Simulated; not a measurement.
CaCu2S2 in space group P-3m1 (No. 164; Cu on 2d, Ca on 1a, S on 2d) at seven volumes, plane-wave PAW r²SCAN, shape and atoms relaxed at each. One row is withheld.

```
V (Å³/atom)  P (GPa)  gap on the k-mesh (eV)
-----------  -------  ----------------------
15.553             ?                       ?
16.066          5.94                    1.90
16.579          2.72                    1.76
17.091          0.00                    1.62
17.604         -2.31                    1.49
18.117         -4.26                    1.37
18.630         -5.88                    1.27
```

Problem. Fit the shown pressures and predict the withheld one.

Solution. P = (3/2)B₀(x^(7/2) − x^(5/2))[1 + (3/4)(B′ − 4)(x − 1)] with x = (V₀/V)^(2/3). Least squares on the six rows gives V₀ = 17.090 Å³/atom, B₀ = 83.3 GPa, B′ = 4.64. At V = 15.553, x = 1.0648 and P = 9.78 GPa. The run itself gave 9.74 GPa.

Problem. Do the same for the gap.

Solution. A parabola in y = ln(V/V₀) gives E_g = 1.62 + (-4.4)y + (4)y² eV; at y = -0.0942 that is 2.06 eV. The run gave 1.98 eV, so one smooth curve does not hold; the edges may move to other bands or points.

The workflow started from an entry of the Crystallography Open Database (COD, 293 K). Its standing as an ambient phase is unchecked. The cell was relaxed with r²SCAN under the symmetry of its start; whether a distortion lowers the energy is not shown. The run is not spin-polarised.

Potentials: the later of the program's two PAW sets.
